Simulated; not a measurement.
An ordered 4-atom cell of Ge2TeS on the rocksalt lattice (P4/mmm), relaxed with r2SCAN, was run in a plane-wave code under altered settings. All numbers are computed, without spin polarisation but where a row says otherwise.

```yaml
crystal:
  lattice:
    - [4.04253, 0.00000, 0.00000]
    - [0.00000, 4.04253, 0.00000]
    - [0.00000, 0.00000, 5.73908]
  atoms:
    - { symbol: S, position: [0.00000, 0.00000, 0.00000] }
    - { symbol: Ge, position: [0.00000, 0.00000, 0.50000] }
    - { symbol: Te, position: [0.50000, 0.50000, 0.50000] }
    - { symbol: Ge, position: [0.50000, 0.50000, 0.00000] }
```

The base run's other keys:
```yaml
kpoints:
  mp_grid: { grid: [4, 4, 2] }
hamiltonian:
  xc: hse06
scf:
  occupations: { method: fermi_dirac, width: 0.02 }
  n_extra_bands: 5
```

It takes 19 iterations with 1875 plane waves at 420 eV and 12 k points, and leaves a mean stress of -0.12 GPa. The gap over this mesh is 0.375 eV.

Outcomes, with energy and stress as changes against the base:
```
                                    setting    outcome  ΔF (meV/atom)  Δ mean stress (GPa)  gap on the mesh (eV)  iterations
   PBE hybrid, exx coeff 1.0, omega 0.5 1/Å  converged              –                 -2.0                 0.337          25
PBE hybrid, exx coeff 0.2, omega 0.2078 1/Å  converged              –                 +0.3                 0.337          18
                           basis.xc_grid: 1  converged            0.0                  0.0                 0.375          19
            scf.mixing.preconditioner: none  converged            0.0                  0.0                 0.375          19
```
A dash marks a value that wasn't obtained or can't be compared. Stress is positive in compression. The base's mesh is coarse for a hybrid, so its own values aren't converged.

- PBE hybrid, exx coeff 1.0, omega 0.5 1/Å. That is 100 % exact exchange, screened with ω = 0.5 1/Å, against HSE06's 25 % screened at 0.208 1/Å. The mean stress moves by -2.0 GPa and the gap on the mesh by -0.038 eV (to 0.337). Totals of different functionals aren't comparable.
- PBE hybrid, exx coeff 0.2, omega 0.2078 1/Å. That is 20 % exact exchange, screened with ω = 0.2078 1/Å, against HSE06's 25 % screened at 0.208 1/Å. The mean stress moves by +0.3 GPa and the gap on the mesh by -0.038 eV (to 0.337). Totals of different functionals aren't comparable.

Within 1 meV an atom, 0.1 GPa and 0.005 eV of the base stay: basis.xc_grid: 1; scf.mixing.preconditioner: none.

No spin-orbit coupling is included; it can move band edges with weight on the heavy atoms by tenths of an eV.

The stress of a hybrid is loosely converged in these runs.

The meshes of the hybrids are coarse, so their gaps aren't converged to the digits shown.

Run times: 5 timed runs behind this (inputs of 4 atoms) needed 25 to 35 s of wall time each (median 25 s), on 4 threads (processor not recorded). Among them: HSE06 single point, 25 s. Launch command: `dft run input.yaml --threads 4 --pin off --max-ram 3686MiB --backend cpu --events-out ev --progress --plain --runs-dir out`. The program was a development build.
